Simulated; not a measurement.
Input:

Mo₃Os:
```cif
data_Mo3Os
_chemical_formula_sum 'Mo3 Os1'
_space_group_name_H-M_alt 'Pm-3m'
_space_group_IT_number 221
_space_group_name_Hall '-P 4 2 3'
_cell_length_a 3.92004
_cell_length_b 3.92004
_cell_length_c 3.92004
_cell_angle_alpha 90.000
_cell_angle_beta 90.000
_cell_angle_gamma 90.000
loop_
_atom_site_label
_atom_site_type_symbol
_atom_site_symmetry_multiplicity
_atom_site_Wyckoff_symbol
_atom_site_fract_x
_atom_site_fract_y
_atom_site_fract_z
_atom_site_occupancy
Mo1 Mo 3 c 0.00000 0.50000 0.50000 1
Os1 Os 1 a 0.00000 0.00000 0.00000 1
```

This is the PBEsol-relaxed structure.

Question: All from PBEsol in a plane-wave PAW code, unless another level is named. Estimate the density of states at the Fermi level.

Answer: 0.98 states/eV per atom (mean over ±0.08 eV).

Question: Give the formation energy from the elements (no fitted shifts).

Answer: 0.21 eV/atom.

A made-up cell: these elements were put on the sites of a structure type; neither database checked (COD, Materials Project) lists it. COD files the formula under space group No. 223. Its standing as an ambient phase is unchecked. The cell was relaxed with PBEsol under the symmetry of its start; whether a distortion lowers the energy is not shown. The run is not spin-polarised. The references are the lowest solids computed at this level, not always the standard phases. Scalar-relativistic: spin–orbit coupling is off unless named, which matters more the heavier the elements.

Potentials: the earlier of the program's two PAW sets. The files were generated under PBE; for other functionals the program regenerates the frozen cores, and for LDA and PBEsol the local potential too.
